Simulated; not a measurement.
GaP:
```
CELL_PARAMETERS angstrom
      0.00000     2.54373     2.54373
      2.54373     0.00000     2.54373
      2.54373     2.54373     0.00000
ATOMIC_POSITIONS crystal
  Ga 0.00000 0.00000 0.00000
  P  0.50000 0.50000 0.50000
```

Relaxed with PBEsol. Special points in fractions of this cell's reciprocal vectors: Γ (0.000, 0.000, 0.000); X (0.500, 0.000, 0.500); U (0.625, 0.250, 0.625); K (0.375, 0.375, 0.750); L (0.500, 0.500, 0.500); W (0.500, 0.250, 0.750).

### Question
List the band energies nearest the Fermi level at these points for DFT-PBEsol with spin–orbit coupling with PAW potentials.

### Answer
In eV from the Fermi level; about four levels below and three above (degenerate sets whole), none deeper than 8.9 eV; points with the same levels are listed once.

| k | below | above |
|---|---|---|
| Γ | -0.08 -0.08 | 0.03 0.03 0.03 0.03 |
| X | -2.86 -2.86 -2.79 -2.79 | 3.16 3.16 11.15 11.15 |
| U | -2.10 -2.10 -0.23 -0.23 | 5.81 5.81 7.33 7.33 |
| L | -8.11 -8.11 | 0.17 0.17 0.20 0.20 |
| W | -4.91 -4.91 -4.89 -4.89 | 2.71 2.71 4.63 4.63 |

Space group Fm-3m (rock salt). The start of the workflow was typed in or built on a structure type; neither database checked (COD, Materials Project) lists it. It is not the phase usual at ambient conditions (space group No. 216). The cell was relaxed with PBEsol under the symmetry of its start; of distortions, only those at the zone centre were tested.

Potentials: the earlier of the program's two PAW sets. The files were generated under PBE; for other functionals the program regenerates the frozen cores, and for LDA and PBEsol the local potential too.
